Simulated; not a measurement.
TeSe₂: competing structures

Computed with DFT PBE, scalar-relativistic, plane waves, PAW. All cells share a 420 eV cutoff and Γ-centred k meshes spaced at most about 0.3 Å⁻¹ (about 0.25 or finer for metals, 2π included). No spin polarisation.

Energies over the elements count from the elements' standard structures at the same level, with no fitted energy shifts.

Temperature and zero-point effects are left out. Only the structures computed here compete, so a lower one can exist. Weakly bound directions are ill-defined at this level, which has no dispersion term (C2, R-3m, R3m, P6_3/mmc, P4_2/nmc), and this can change margins and order among such cells. Spin–orbit coupling, which can matter for Te, is left out. Kohn–Sham gaps at this level usually fall short of measured ones. The missing spin–orbit coupling can work the other way here. The zero gap of P4_2/nmc may come from the functional, which often closes small gaps. The reference forms of Se and Te are held partly by dispersion forces, which this level lacks.

Invented guesses and database cells were relaxed alike, and ends that match in structure were merged. ΔE counts from the first row. Coordination counts Se atoms around Te (those within 1.25 times the shortest such distance or 1.15 times the sum of covalent radii, 1.27 where that leaves under three; the shortest distance is added where it exceeds 1.18 times the sum of covalent radii). The ends were matched against large subsets of the Crystallography Open Database and the Materials Project, so a missing match doesn't prove that a structure is unreported.

| # | reached from | type and space group | atoms | Å³/atom | coordination | ΔE (meV/atom) | gap on mesh (eV) | in databases |
| --- | --- | --- | --- | --- | --- | --- | --- | --- |
| 1 | a Materials Project cell | C2 (No. 5) | 3 | 30.1 | Te 2 | 0 | 0.81 | Materials Project |
| 2 | cadmium chloride type (R-3m) | cadmium chloride, R-3m (No. 166) | 3 | 31.0 | Te 6 | 1 | 0.22 | no match |
| 3 | 3R molybdenite type (R3m) | 3R molybdenite, R3m (No. 160) | 3 | 27.2 | Te 6 | 210 | 0.16 | no match |
| 4 | 2H molybdenite type (P6_3/mmc) | 2H molybdenite, P6_3/mmc (No. 194) | 6 | 30.1 | Te 6 | 217 | 0.46 | no match |
| 5 | tetragonal zirconia type (P4_2/nmc) | P4_2/nmc (No. 137) | 6 | 32.9 | Te 4 | 271 | 0.00 | no match |
| 6 | TbCd2 type (P6/mmm) | P6/mmm (No. 191) | 3 | 23.9 | Te 12 from 3.3 Å | 499 | 0.00 | no match |
| 7 | random cell | Fd-3m (No. 227) | 12 | 36.6 | Te 2 | 538 | 0.00 | no match |

The first two are tied within the noise. The first: Space group C2 (No. 5), monoclinic, a = 7.819 Å, b = 4.299 Å, c = 5.375 Å, β = 91.8°. Around Te lie 2 Se at 2.64 Å; Se has 1 Se at 2.46 Å and 1 Te at 2.64 Å. Its energy over the elements is −0.010 eV/atom. The formation energy is too near zero to say whether this cell lies below the elements. Materials Project cells can be hypothetical, and an observed structure of this formula, if there is one, may be missing.

```
Te Se
1.0
     3.90965   -2.14952    0.00000
     3.90965    2.14952    0.00000
    -0.17163    0.00000    5.37242
Te Se
1 2
Direct
  0.74270 0.25730 0.50000
  0.01439 0.75709 0.83783
  0.24291 0.98561 0.16217
```

The second: Space group R-3m (No. 166), trigonal, a = 3.987 Å, c = 20.273 Å. Te has 6 Se at 2.84 Å; Se is surrounded by 3 Te at 2.84 Å. Counting Se atoms around Te, the first has Te 2 and the second has Te 6. The first holds Se–Se pairs (shortest 2.46 Å); in the second the shortest Se–Se distance is 3.99 Å. Cells relaxed within their symmetry can be saddle points.
